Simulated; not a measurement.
GaN (zinc blende, F-43m) at seven volumes, HSE06 (plane waves, PAW), scaled uniformly. One row is withheld.

| V (Å³/atom) | P (GPa) | gap on the k-mesh (eV) |
|---|---|---|
| 10.354 | 22.77 | 3.69 |
| 10.695 | ? | ? |
| 11.037 | 6.42 | 3.22 |
| 11.378 | 0.00 | 3.00 |
| 11.720 | -5.49 | 2.78 |
| 12.061 | -10.17 | 2.57 |
| 12.402 | -14.17 | 2.36 |

### Question
Fit the shown pressures and predict the withheld one.

### Answer
P = (3/2)B₀(x^(7/2) − x^(5/2))[1 + (3/4)(B′ − 4)(x − 1)] with x = (V₀/V)^(2/3). Least squares on the six rows gives V₀ = 11.378 Å³/atom, B₀ = 197 GPa, B′ = 4.25. At V = 10.695, x = 1.0421 and P = 13.91 GPa. The run itself gave 13.96 GPa.

### Question
Do the same for the gap.

### Answer
A parabola in y = ln(V/V₀) gives E_g = 3.00 + (-7.4)y + (0)y² eV; at y = -0.0619 that is 3.46 eV. The run gave 3.46 eV.

The HSE06 relaxation kept the symmetry of its start. Scalar-relativistic: spin–orbit coupling is off unless named, which matters more the heavier the elements.

Potentials: the earlier of the program's two PAW sets. The files were generated under PBE; for other functionals the program regenerates the frozen cores, and for LDA and PBEsol the local potential too.
